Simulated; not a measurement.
HgBr:
```
CELL_PARAMETERS angstrom
     -2.33390     2.33390     5.63191
      2.33390    -2.33390     5.63191
      2.33390     2.33390    -5.63191
ATOMIC_POSITIONS crystal
  Hg 0.88548 0.88548 0.00000
  Hg 0.11452 0.11452 0.00000
  Br 0.65668 0.65668 0.00000
  Br 0.34332 0.34332 0.00000
```

Relaxed with r²SCAN+D4. Special points in fractions of this cell's reciprocal vectors: Γ (0.000, 0.000, 0.000); X (0.000, 0.000, 0.500); P (0.250, 0.250, 0.250); N (0.000, 0.500, 0.000); M (0.500, 0.500, -0.500); S (0.293, 0.707, -0.293); S0 (-0.293, 0.293, 0.293); R (-0.086, 0.086, 0.500); G (0.500, 0.500, -0.086).

**Question.** List the band energies nearest the valence-band maximum at these points for r²SCAN+D4 with spin–orbit coupling in a plane-wave PAW code.

**Answer.** In eV from the valence-band maximum; about four levels below and three above (degenerate sets whole), none deeper than 8.9 eV; points with the same levels are listed once.

```
k                    below                above
-  -----------------------  -------------------
Γ  -1.38 -1.38 -1.06 -1.06  3.40 3.40 5.68 5.68
X  -1.61 -1.61 -1.19 -1.19  3.34 3.34 4.95 4.95
P  -1.43 -1.43 -0.80 -0.80  2.56 2.56 5.27 5.27
N  -0.94 -0.94 -0.01 -0.01  3.29 3.29 3.81 3.81
M  -0.81 -0.81 -0.58 -0.58  2.78 2.78 5.72 5.72
S  -0.45 -0.45 -0.26 -0.26  3.84 3.84 4.10 4.10
R  -1.21 -1.21 -1.02 -1.02  3.37 3.37 4.60 4.60
```

Space group I4/mmm. The workflow started from a Materials Project entry (that database holds measured and hypothetical structures alike); the Crystallography Open Database files this formula in space group No. 139, but the cells were not matched. Whether it is the stable phase at ambient conditions was not checked. The cell was relaxed with r²SCAN+D4 under the symmetry of its start; its stability against distortions is not shown here.

Potentials: the later of the program's two PAW sets.
